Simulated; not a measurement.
A starting guess for C:

```yaml
crystal:
  lattice:
    - [2.52297, 0.00000, 0.00000]
    - [-1.26149, 2.18496, 0.00000]
    - [0.00000, 0.00000, 39.14000]
  atoms:
    - { symbol: C, position: [0.33333, 0.66667, 0.75658] }
    - { symbol: C, position: [0.66667, 0.33333, 0.76974] }
    - { symbol: C, position: [0.66667, 0.33333, 0.80921] }
    - { symbol: C, position: [0.00000, 0.00000, 0.82237] }
    - { symbol: C, position: [0.00000, 0.00000, 0.86184] }
    - { symbol: C, position: [0.33333, 0.66667, 0.87500] }
    - { symbol: C, position: [0.33333, 0.66667, 0.91447] }
    - { symbol: C, position: [0.66667, 0.33333, 0.92763] }
    - { symbol: C, position: [0.66667, 0.33333, 0.96710] }
    - { symbol: C, position: [0.00000, 0.00000, 0.98026] }
    - { symbol: C, position: [0.00000, 0.00000, 0.01974] }
    - { symbol: C, position: [0.33333, 0.66667, 0.03290] }
    - { symbol: C, position: [0.33333, 0.66667, 0.07237] }
    - { symbol: C, position: [0.66667, 0.33333, 0.08553] }
    - { symbol: C, position: [0.66667, 0.33333, 0.12500] }
    - { symbol: C, position: [0.00000, 0.00000, 0.13816] }
    - { symbol: C, position: [0.00000, 0.00000, 0.17763] }
    - { symbol: C, position: [0.33333, 0.66667, 0.19079] }
    - { symbol: C, position: [0.33333, 0.66667, 0.23026] }
    - { symbol: C, position: [0.66667, 0.33333, 0.24342] }
    - { symbol: C, position: [0.66667, 0.33333, 0.28290] }
    - { symbol: C, position: [0.33333, 0.66667, 0.29605] }
    - { symbol: C, position: [0.33333, 0.66667, 0.33553] }
    - { symbol: C, position: [0.66667, 0.33333, 0.34868] }
    - { symbol: C, position: [0.66667, 0.33333, 0.38816] }
    - { symbol: C, position: [0.33333, 0.66667, 0.40132] }
    - { symbol: C, position: [0.33333, 0.66667, 0.44079] }
    - { symbol: C, position: [0.66667, 0.33333, 0.45395] }
    - { symbol: C, position: [0.66667, 0.33333, 0.49342] }
    - { symbol: C, position: [0.33333, 0.66667, 0.50658] }
    - { symbol: C, position: [0.33333, 0.66667, 0.54605] }
    - { symbol: C, position: [0.66667, 0.33333, 0.55921] }
    - { symbol: C, position: [0.66667, 0.33333, 0.59868] }
    - { symbol: C, position: [0.33333, 0.66667, 0.61184] }
    - { symbol: C, position: [0.33333, 0.66667, 0.65132] }
    - { symbol: C, position: [0.66667, 0.33333, 0.66447] }
    - { symbol: C, position: [0.66667, 0.33333, 0.70395] }
    - { symbol: C, position: [0.33333, 0.66667, 0.71710] }
```

**Question.** What pressure and largest force component does the unnamed program at the r²SCAN level (PAW) find here?

**Answer.** -2.1 GPa and 0.36 eV/Å.

**Question.** Cell and atoms are relaxed under the start's symmetry. What changes?

**Answer.** The volume shrinks by 0.5 % and the energy changes by -3 meV/atom; space group P-3m1. Structure at the end of this first relaxation, on a coarse k-mesh:
```yaml
crystal:
  lattice:
    - [2.50989, 0.00000, 0.00000]
    - [-1.25494, 2.17363, 0.00000]
    - [0.00000, 0.00000, 39.34736]
  atoms:
    - { symbol: C, position: [0.33333, 0.66667, 0.75823] }
    - { symbol: C, position: [0.66667, 0.33333, 0.77140] }
    - { symbol: C, position: [0.66667, 0.33333, 0.81055] }
    - { symbol: C, position: [0.00000, 0.00000, 0.82363] }
    - { symbol: C, position: [0.00000, 0.00000, 0.86281] }
    - { symbol: C, position: [0.33333, 0.66667, 0.87588] }
    - { symbol: C, position: [0.33333, 0.66667, 0.91507] }
    - { symbol: C, position: [0.66667, 0.33333, 0.92814] }
    - { symbol: C, position: [0.66667, 0.33333, 0.96733] }
    - { symbol: C, position: [0.00000, 0.00000, 0.98041] }
    - { symbol: C, position: [0.00000, 0.00000, 0.01959] }
    - { symbol: C, position: [0.33333, 0.66667, 0.03267] }
    - { symbol: C, position: [0.33333, 0.66667, 0.07186] }
    - { symbol: C, position: [0.66667, 0.33333, 0.08493] }
    - { symbol: C, position: [0.66667, 0.33333, 0.12412] }
    - { symbol: C, position: [0.00000, 0.00000, 0.13719] }
    - { symbol: C, position: [0.00000, 0.00000, 0.17637] }
    - { symbol: C, position: [0.33333, 0.66667, 0.18945] }
    - { symbol: C, position: [0.33333, 0.66667, 0.22860] }
    - { symbol: C, position: [0.66667, 0.33333, 0.24177] }
    - { symbol: C, position: [0.66667, 0.33333, 0.28150] }
    - { symbol: C, position: [0.33333, 0.66667, 0.29477] }
    - { symbol: C, position: [0.33333, 0.66667, 0.33445] }
    - { symbol: C, position: [0.66667, 0.33333, 0.34775] }
    - { symbol: C, position: [0.66667, 0.33333, 0.38742] }
    - { symbol: C, position: [0.33333, 0.66667, 0.40071] }
    - { symbol: C, position: [0.33333, 0.66667, 0.44039] }
    - { symbol: C, position: [0.66667, 0.33333, 0.45368] }
    - { symbol: C, position: [0.66667, 0.33333, 0.49335] }
    - { symbol: C, position: [0.33333, 0.66667, 0.50665] }
    - { symbol: C, position: [0.33333, 0.66667, 0.54632] }
    - { symbol: C, position: [0.66667, 0.33333, 0.55961] }
    - { symbol: C, position: [0.66667, 0.33333, 0.59929] }
    - { symbol: C, position: [0.33333, 0.66667, 0.61258] }
    - { symbol: C, position: [0.33333, 0.66667, 0.65225] }
    - { symbol: C, position: [0.66667, 0.33333, 0.66555] }
    - { symbol: C, position: [0.66667, 0.33333, 0.70523] }
    - { symbol: C, position: [0.33333, 0.66667, 0.71850] }
```

The start of the workflow was typed in or built on a structure type; the Crystallography Open Database copy checked does not list it. It is not the phase usual at ambient conditions (space group No. 194, 227). Symmetry was held in the r²SCAN relaxation; whether a distortion lowers the energy is not shown.

Potentials: the later of the program's two PAW sets.
